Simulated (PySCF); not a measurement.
## H3Bi (SMILES [BiH3]): values from several kinds of calculation

**Molecular properties.** Dipole moment: 1.13 D (PBE/def2-TZVPD, PySCF) [1]. Dipole moment: 1.19 D (ωB97X/def2-TZVPD, PySCF) [1]. Highest occupied level: -6.70 eV (PBE/def2-TZVPD, PySCF) [1]. Highest occupied level: -9.85 eV (ωB97X/def2-TZVPD, PySCF) [1]. Mean static polarisability: 53.2 bohr³ (PBE/def2-TZVPD, PySCF) [1]. Mean static polarisability: 52.1 bohr³ (ωB97X/def2-TZVPD, PySCF) [1]. Orbital gap: 5.71 eV (PBE/def2-TZVPD, PySCF) [1]. Orbital gap: 11.11 eV (ωB97X/def2-TZVPD, PySCF) [1].

[1] gas phase, geometry B3LYP-D3(BJ)/def2-TZVPD.

Levels differ between rows, so values are not all on one footing.
